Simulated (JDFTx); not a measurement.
```yaml
surface: NaCl(100), Cl/Na outermost, slab composition Na4Cl4
bulk: NaCl, Fm-3m, lattice of mp-22862 (not re-optimised)
slab: 8 atoms in 4 planes, 1x1, 8.4 Å between the outermost planes
in-plane cell: 3.951 × 3.951 Å, 15.61 Å²
cell_height: 24.4 Å
sampling: 4×4×1 k mesh, Fermi smearing 0.003 Ha, no spin polarisation
```

Whether this polymorph is the ambient one wasn't checked.

Computed with a modified build of JDFTx: PBE, GBRV ultrasoft potentials, plane waves to 20/100 Ha. Vacuum. The outer atoms relax from bulk positions, keeping the cell's symmetry; the lattice is not PBE's own optimum in this code, and that strain can shift the moves by a few hundredths of an ångström. Input:

```
lattice \
  7.4670725394 0.0000000000 0.0000000000 \
  0.0000000000 7.4670725394 0.0000000000 \
  0.0000000000 0.0000000000 46.1093174409
coords-type Lattice
ion Cl 0.0000000000 0.0000000000 -0.1717662910 1
ion Cl 0.5000000000 0.5000000000 -0.0572554300 0
ion Cl 0.0000000000 0.0000000000 0.0572554300 0
ion Cl 0.5000000000 0.5000000000 0.1717662910 1
ion Na 0.5000000000 0.5000000000 -0.1717662910 1
ion Na 0.0000000000 0.0000000000 -0.0572554300 0
ion Na 0.5000000000 0.5000000000 0.0572554300 0
ion Na 0.0000000000 0.0000000000 0.1717662910 1
ion-species pseudo/cl_pbe_v1.4.upf
ion-species pseudo/na_pbe_v1.5.upf
elec-cutoff 20 100
elec-ex-corr gga-PBE
coulomb-interaction Slab 001
coulomb-truncation-embed 0 0 0
kpoint-folding 4 4 1
elec-smearing Fermi 0.003
lcao-params 10
elec-n-bands 39
converge-empty-states yes
electronic-scf nIterations 100 energyDiffThreshold 1e-07
ionic-minimize nIterations 10 energyDiffThreshold 1e-5 knormThreshold 4e-4
dump-name vac.$VAR
dump End State Ecomponents EigStats BandEigs Forces ElecDensity IonicPositions Fillings Kpoints Dtot
```

**Question.** How far do the free atoms of the upper face move along the normal, and how much energy is released?

**Answer.** Cl (atom 4) 0.13 Å, Na (atom 8) 0.01 Å (positive: outward). The free energy falls by 0.027 eV per cell, 14 mJ/m².
